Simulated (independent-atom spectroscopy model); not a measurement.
**Angle-resolved photoemission from 4.2 nm WSe₂ on SiO₂**

Model calculation of the angle-resolved photoelectron peak ratio of a uniform film on a substrate, with effective attenuation lengths from TPP-2M inelastic mean free paths (nominal band gaps) corrected for elastic scattering by the single-scattering albedo, Dirac-Hartree-Slater cross sections, magic-angle geometry in the dipole approximation. Angles are from the surface normal. Film WSe₂ (8.23 g/cm³) on SiO₂ (2.2 g/cm³), photon energy 1486.7 eV, peaks W 4d5/2 (film) and O 1s (substrate).

Attenuation lengths: 1.81 nm for the film peak in the film, 1.46 nm for the substrate peak in the film and 2.59 nm in the substrate.

The ratio is R = R∞·[1 − exp(−d/(L_f cos θ))]/exp(−d/(L_s cos θ)), with L_f and L_s the first two lengths and R∞ = 0.7597 the ratio of the bulk signals, which holds the third.

| emission angle (°) | film/substrate ratio |
| --- | --- |
| 0 | 12.2 |
| 10 | 12.8 |
| 20 | 14.9 |
| 30 | 19.6 |
| 40 | 30.9 |
| 45 | 42.8 |
| 50 | 65.0 |
| 55 | 113 |
